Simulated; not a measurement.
Monolayer MoS2 (1H, P-6m2 in the vacuum cell, 3 atoms) under equal strain ε along x and y, atoms relaxed, DFT-r²SCAN+D4 with PAW potentials. Strained cells keep size and symmetry, so buckling is not allowed; words on stability below refer to the unstrained layer.

```tsv
ε (%)	tension xx (N/m)	gap on the k-mesh (eV)
-4	-8.38	1.92
-2	?	?
0	0.00	1.74
2	3.31	1.27
4	6.15	0.86
```

Problem. Fit the shown tensions and predict the withheld one.

Solution. A parabola gives σ = -0.02 + 181.5ε + (-687)ε² N/m, whose slope estimates C11 + C12. At ε = -0.02 that is -3.92 N/m. The run itself gave -3.87 N/m.

Problem. Do the same for the gap, with a straight line.

Solution. E_g = 1.51 + (-13.13)ε eV gives 1.77 eV. The run gave 2.04 eV, so a line does not hold over the range.

A layer that has been made, often on a substrate. The cell was relaxed with r²SCAN+D4 under the symmetry of its start; its stability against distortions is not shown here. The run is not spin-polarised. Scalar-relativistic: spin–orbit coupling is off unless named, which matters more the heavier the elements.

Potentials: the later of the program's two PAW sets.
